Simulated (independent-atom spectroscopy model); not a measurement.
Calculated for a thin film: kinematic factor at the mean atomic weight, Rutherford cross section in the laboratory frame with L'Ecuyer screening, area = atoms × cross section. Energy loss, isotope splitting and nuclear resonances are left out, resolution is ideal, and atoms about as light as the ion give no peak. Conditions: 2.3 MeV ⁴He ions, scattering angle 170°.

Q: Which composition gives this spectrum?

| energy (keV) | relative intensity |
| --- | --- |
| 1649 | 30.8 |
| 1791 | 10.8 |
| 2019 | 100.0 |

In this model the signal per atom, relative to the largest, is 0.185 for the peak at 1649, 0.323 for the peak at 1791, 1.00 for the peak at 2019.

A. Ti₅CuSb₂
B. Ti₁₀Cu₃Sb₄
C. Ti₁₀Cu₂Sb
D. Ti₅CuSb₃

A: D. Assignments: 1649 Ti, 1791 Cu, 2019 Sb. Intensity over signal per atom gives Ti 30.8/0.185 ≈ 170, Cu 10.8/0.323 ≈ 33, Sb 100.0/1.00 ≈ 100, in the ratio 5 : 1 : 3.
